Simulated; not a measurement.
# Relaxation: ThSiO$_{4}$

Run with:

```bash
dft run input.yaml --threads 2 --pin off --max-ram 2560MiB --backend cpu --events-out ev --progress --plain --runs-dir out
```

input.yaml:

```yaml
crystal:
  lattice:
    - [-3.585047, 3.585047, 3.24241]
    - [3.585047, -3.585047, 3.24241]
    - [3.585047, 3.585047, -3.24241]
  atoms:
    - { symbol: Si, position: [0.5, 0.5, 0.0] }
    - { symbol: Si, position: [0.25, 0.75, 0.5] }
    - { symbol: Th, position: [0.0, 0.0, 0.0] }
    - { symbol: Th, position: [0.75, 0.25, 0.5] }
    - { symbol: O, position: [0.5017, 0.3214, 0.1803] }
    - { symbol: O, position: [0.0714, 0.3911, 0.3197] }
    - { symbol: O, position: [0.1411, 0.3214, 0.8197] }
    - { symbol: O, position: [0.0714, 0.7517, 0.6803] }
    - { symbol: O, position: [0.2483, 0.9286, 0.3197] }
    - { symbol: O, position: [0.6786, 0.4983, 0.8197] }
    - { symbol: O, position: [0.6089, 0.9286, 0.6803] }
    - { symbol: O, position: [0.6786, 0.8589, 0.1803] }
  symmetry: { tolerance: 0.0003 }
kpoints:
  mp_grid: { grid: [4, 4, 4], shift: [0, 0, 0] }
magnetization:
  spin_polarized: false
scf:
  occupations: { method: methfessel_paxton, width: 0.1146 }
  lower_state_search: "off"
hamiltonian:
  pseudopotentials: { kind: paw }
  xc: r2scan
basis:
  ecutwfc: 500
  fft_grid_basis: typed
relax:
  max_steps: 40
  cell: { p_target: 0.0 }
  f_tol: 0.03
output:
  forces: true
  stress: true
  eigenvalues: true
  bader: true
  populations: true
  elf: true
  write_potential: true
  volumetric_format: npy
  dos:
    e_range: [-12, 8]
    de: 0.05
    projected: { site_lists: { O: [O], Si: [Si], Th: [Th] } }
checkpoint:
  read: saved_state
```

Origin of the cell: a known structure type with other elements, at an estimated volume, so it need not be a known compound.

The saved state is a converged single point of the same cell.

Steps («new basis» is an SCF on plane waves selected anew at the same cell):

```
step  ΔF (meV/atom)  max force component (eV/Å)  P (GPa)  volume (Å³)  SCF iterations   step was
   1            0.0                       2.270    -8.10       166.69               6   accepted
   2          -64.0                       0.720   -12.39       172.92               7   accepted
   3         -108.2                       0.276     0.20       162.26               6   accepted
   4         -109.0                       0.053    -0.03       161.96               5   accepted
   5         -109.0                       0.025    -0.03       161.91               5   accepted
   6         -109.1                       0.000     0.00       161.79               6   accepted
   7         -108.9                       0.000     0.02       161.79               6  new basis
```

Step 1, with forces in eV/Å:

```xyz
12
Lattice="-3.585 3.585 3.242 3.585 -3.585 3.242 3.585 3.585 -3.242" Properties=species:S:1:pos:R:3:forces:R:3 pbc="T T T" step=1
Si    0.000    0.000    3.242    0.000    0.000    0.000
Si    3.585    0.000    1.621    0.000    0.000    0.000
Th    0.000    0.000    0.000    0.000    0.000    0.000
Th    0.000    3.585    1.621    0.000    0.000    0.000
O     0.000    1.293    2.084    0.000   -2.127    2.270
O     2.292    0.000    0.463    2.127    0.000    2.270
O     3.585    2.292   -1.158    0.000    2.127    2.270
O     4.878    0.000    0.463   -2.127    0.000    2.270
O     3.585   -1.293    2.779    0.000    2.127   -2.270
O     2.292    3.585    1.158    2.127    0.000   -2.270
O     3.585    1.293    2.779    0.000   -2.127   -2.270
O     1.293    0.000    4.401   -2.127    0.000   -2.270
```

Step 2, with forces in eV/Å:

```xyz
12
Lattice="-3.637 3.637 3.268 3.637 -3.637 3.268 3.637 3.637 -3.268" Properties=species:S:1:pos:R:3:forces:R:3 pbc="T T T" step=2
Si    0.000    0.000    3.268    0.000    0.000    0.000
Si    3.637    0.000    1.634    0.000    0.000    0.000
Th    0.000    0.000    0.000    0.000    0.000    0.000
Th    0.000    3.637    1.634    0.000    0.000    0.000
O     0.000    1.279    2.168    0.000   -0.720    0.611
O     2.359    0.000    0.534    0.720    0.000    0.611
O     3.637    2.359   -1.100    0.000    0.720    0.611
O     4.916    0.000    0.534   -0.720    0.000    0.611
O     3.637   -1.279    2.734    0.000    0.720   -0.611
O     2.359    3.637    1.100    0.720    0.000   -0.611
O     3.637    1.279    2.734    0.000   -0.720   -0.611
O     1.279    0.000    4.368   -0.720    0.000   -0.611
```

Step 3, with forces in eV/Å:

```xyz
12
Lattice="-3.582 3.582 3.161 3.582 -3.582 3.161 3.582 3.582 -3.161" Properties=species:S:1:pos:R:3:forces:R:3 pbc="T T T" step=3
Si    0.000    0.000    3.161    0.000    0.000    0.000
Si    3.582    0.000    1.581    0.000    0.000    0.000
Th    0.000    0.000    0.000    0.000    0.000    0.000
Th    0.000    3.582    1.581    0.000    0.000    0.000
O     0.000    1.253    2.117    0.000    0.276   -0.160
O     2.329    0.000    0.537   -0.276    0.000   -0.160
O     3.582    2.329   -1.044    0.000   -0.276   -0.160
O     4.835    0.000    0.537    0.276    0.000   -0.160
O     3.582   -1.253    2.625    0.000   -0.276    0.160
O     2.329    3.582    1.044   -0.276    0.000    0.160
O     3.582    1.253    2.625    0.000    0.276    0.160
O     1.253    0.000    4.206    0.276    0.000    0.160
```

Step 4, with forces in eV/Å:

```xyz
12
Lattice="-3.579 3.579 3.161 3.579 -3.579 3.161 3.579 3.579 -3.161" Properties=species:S:1:pos:R:3:forces:R:3 pbc="T T T" step=4
Si    0.000    0.000    3.161    0.000    0.000    0.000
Si    3.579    0.000    1.580    0.000    0.000    0.000
Th    0.000    0.000    0.000    0.000    0.000    0.000
Th    0.000    3.579    1.580    0.000    0.000    0.000
O     0.000    1.258    2.112    0.000    0.014    0.053
O     2.321    0.000    0.532   -0.014    0.000    0.053
O     3.579    2.321   -1.048    0.000   -0.014    0.053
O     4.838    0.000    0.532    0.014    0.000    0.053
O     3.579   -1.258    2.629    0.000   -0.014   -0.053
O     2.321    3.579    1.048   -0.014    0.000   -0.053
O     3.579    1.258    2.629    0.000    0.014   -0.053
O     1.258    0.000    4.209    0.014    0.000   -0.053
```

Step 5, with forces in eV/Å:

```xyz
12
Lattice="-3.578 3.578 3.162 3.578 -3.578 3.162 3.578 3.578 -3.162" Properties=species:S:1:pos:R:3:forces:R:3 pbc="T T T" step=5
Si    0.000    0.000    3.162    0.000    0.000    0.000
Si    3.578    0.000    1.581    0.000    0.000    0.000
Th    0.000    0.000    0.000    0.000    0.000    0.000
Th    0.000    3.578    1.581    0.000    0.000    0.000
O     0.000    1.259    2.115    0.000    0.017    0.025
O     2.319    0.000    0.534   -0.017    0.000    0.025
O     3.578    2.319   -1.047    0.000   -0.017    0.025
O     4.837    0.000    0.534    0.017    0.000    0.025
O     3.578   -1.259    2.628    0.000   -0.017   -0.025
O     2.319    3.578    1.047   -0.017    0.000   -0.025
O     3.578    1.259    2.628    0.000    0.017   -0.025
O     1.259    0.000    4.209    0.017    0.000   -0.025
```

Step 7, with forces in eV/Å:

```xyz
12
Lattice="-3.576 3.576 3.164 3.576 -3.576 3.164 3.576 3.576 -3.164" Properties=species:S:1:pos:R:3:forces:R:3 pbc="T T T" step=7
Si    0.000    0.000    3.164    0.000    0.000    0.000
Si    3.576    0.000    1.582    0.000    0.000    0.000
Th    0.000    0.000    0.000    0.000    0.000    0.000
Th    0.000    3.576    1.582    0.000    0.000    0.000
O     0.000    1.260    2.119    0.000    0.000    0.000
O     2.315    0.000    0.537    0.000    0.000    0.000
O     3.576    2.315   -1.045    0.000    0.000    0.000
O     4.836    0.000    0.537    0.000    0.000    0.000
O     3.576   -1.260    2.627    0.000    0.000    0.000
O     2.315    3.576    1.045    0.000    0.000    0.000
O     3.576    1.260    2.627    0.000    0.000    0.000
O     1.260    0.000    4.209    0.000    0.000    0.000
```

```
Free energy lowered by  : 108.9 meV/atom
Volume change           : -2.94 %
Final pressure          : 0.02 GPa
Relaxation steps listed : 7
Gap on the mesh         : 5.62 eV
```

Caveats: no spin-orbit coupling, though heavy elements are present; the relaxation held the start's symmetry, so the end may be a saddle point.

It ran for 2.3 min on 2 threads of Intel(R) Xeon(R) Platinum 8259CL CPU @ 2.50GHz (Skylake/Cascade Lake) (shared host), peak memory 1 GiB, from a saved density.
